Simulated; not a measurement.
**Os₃Pd: competing structures**

All numbers below come from DFT PBE, scalar-relativistic, plane waves, PAW. All cells share a 420 eV cutoff and Γ-centred k meshes spaced at most about 0.3 Å⁻¹ (about 0.25 or finer for metals, 2π included). Spin is collinear in cells that carry moments; the others ran without spin or lost their moments.

Formation energies are uncorrected and refer to the elements' standard structures at the same level.

Temperature and zero-point effects are left out. Larger cells and other orderings weren't all tried, so the list isn't exhaustive. These runs have no spin–orbit coupling, which can matter for Os. The magnetic state reached may not be the lowest.

Invented guesses were relaxed alike, and ends that match in structure, energy and magnetic state were merged. ΔE counts from the first row. Coordination counts all near atoms (those within 1.25 times the shortest distance at each site; a plus sign parts nearer from farther groups). The ends were matched against large subsets of the Crystallography Open Database and the Materials Project, so a missing match doesn't prove that a structure is unreported.

| # | reached from | type and space group | atoms | Å³/atom | coordination | ΔE (meV/atom) | gap on mesh (eV) | moments | in databases |
| --- | --- | --- | --- | --- | --- | --- | --- | --- | --- |
| 1 | ZnCu3 type (P-6m2) | P-6m2 (No. 187) | 4 | 14.5 | Pd 12, Os 12 | 0 | 0.00 | none | no match |
| 2 | Tm3Mg type (P4/mmm) | P4/mmm (No. 123) | 4 | 14.5 | Pd 12, Os 12 | 152 | 0.00 | none | no match |
| 3 | TiAl3 (D0_22) type (I4/mmm) | TiAl3 (D0_22), I4/mmm (No. 139) | 4 | 14.4 | Pd 12, Os 12 | 247 | 0.00 | none | no match |
| 4 | Cu3Au (L1_2) type (Pm-3m) | Cu3Au (L1_2), Pm-3m (No. 221) | 4 | 14.4 | Pd 12, Os 12 | 274 | 0.00 | none | no match |
| 5 | Eu3Mg type (Fm-3m) | BiF3 (D0_3), Fm-3m (No. 225) | 4 | 14.9 | Pd 8+6, Os 8+6 | 674 | 0.00 | parallel, 0.3 μB | no match |

The lowest: Space group P-6m2 (No. 187), hexagonal, a = 2.756 Å, c = 8.834 Å. Around Pd lie 6 Pd at 2.76 Å and 6 Os at 2.80 Å; around Os on a site of symmetry -6m2 lie 12 Os at 2.64–2.76 Å; Os on a site of symmetry 3m is surrounded by 9 Os at 2.64–2.76 Å and 3 Pd at 2.80 Å. Its energy over the elements is +0.08 eV/atom. The separate elements lie lower, so it is unstable against them. An observed structure of this formula, if there is one, may be missing.

Space group P-6m2 (No. 187). a = 2.756 Å, b = 2.756 Å, c = 8.834 Å, α = 90.00°, β = 90.00°, γ = 120.00°
```json
{"atom": "Pd", "site": "1e", "symmetry": "-6m2", "x": "0.6667", "y": "0.3333", "z": "0.0000"}
{"atom": "Os", "site": "1f", "symmetry": "-6m2", "x": "0.6667", "y": "0.3333", "z": "0.5000"}
{"atom": "Os", "site": "2h", "symmetry": "3m.", "x": "0.3333", "y": "0.6667", "z": "0.2615"}
```

The second: Space group P4/mmm (No. 123), tetragonal, a = 2.718 Å, c = 7.867 Å. Pd is surrounded by 4 Pd at 2.72 Å and 8 Os at 2.80 Å; Os on a site of symmetry 4mm has 8 Os at 2.70–2.72 Å and 4 Pd at 2.80 Å; Os on a site of symmetry 4/mmm has 12 Os at 2.70–2.72 Å. Counting all near atoms, the first and the second both have Pd 12, Os 12. Cells relaxed within their symmetry can be saddle points. Some structure types and database cells were kept out of the candidates from the start, so a known form may be missing.
